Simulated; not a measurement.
KHgAs in space group P6_3/mmc (No. 194; As on 2c, Hg on 2d, K on 2a) under volume change, plane-wave PAW PBE, shape and atoms relaxed at each volume.

```tsv
V (Å³/atom)	E − E(relaxed) (meV/atom)	P (GPa)
28.609	19.1	2.34
29.553	8.1	1.45
30.496	1.9	0.67
31.439	0.0	0.00
32.382	1.8	-0.58
33.325	6.7	-1.08
34.268	14.4	-1.51
```

Problem. What does a third-order Birch–Murnaghan fit give for V₀, B₀ and B′?

Solution. V₀ = 31.44 Å³/atom, B₀ = 20.7 GPa, B′ = 3.8.

The workflow started from an entry of the Crystallography Open Database (COD). Whether it is the stable phase at ambient conditions was not checked. The cell was relaxed with PBE under the symmetry of its start; whether a distortion lowers the energy is not shown. Scalar-relativistic: spin–orbit coupling is off unless named, which matters more the heavier the elements.

Potentials: the later of the program's two PAW sets.
